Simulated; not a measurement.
Wires are cut from relaxed bulk SiC (F-43m, 10.34 Å³/atom, gap on the mesh 1.24 eV); atoms and period are relaxed, and energies count from that bulk. Caps count from half an H2 molecule.

Theory: DFT PBEsol, scalar-relativistic, plane waves, PAW.

Cutoff 420 eV, Gaussian smearing of 0.05 eV, energies at zero smearing, symmetry of each start kept, no spin polarisation.

```json
{"start": "[110] wire, 4 host atoms a period with H caps", "atoms": "10", "k mesh": "1×1×11", "excess energy (eV per host atom)": "-0.046", "line energy (eV/Å)": "-0.059", "period (Å)": "3.117", "gap on the mesh (eV)": "4.56", "highest filled level or Fermi level under vacuum (eV)": "5.85"}
{"start": "[110] wire, 12 host atoms a period with H caps", "atoms": "22", "k mesh": "1×1×11", "excess energy (eV per host atom)": "-0.018", "line energy (eV/Å)": "-0.071", "period (Å)": "3.099", "gap on the mesh (eV)": "3.15", "highest filled level or Fermi level under vacuum (eV)": "5.35"}
{"start": "[110] wire, 16 host atoms a period with H caps", "atoms": "28", "k mesh": "1×1×11", "excess energy (eV per host atom)": "-0.015", "line energy (eV/Å)": "-0.077", "period (Å)": "3.099", "gap on the mesh (eV)": "2.83", "highest filled level or Fermi level under vacuum (eV)": "5.35"}
```

The gap is read on a mesh, which can miss the band edges, so it can be too wide.

Each run keeps its start's symmetry and one magnetic start, so lower states can exist.

Cost: 3 runs of about 9.4 core-minutes in all, on Intel Xeon Platinum 8488C (Sapphire Rapids) (shared hosts).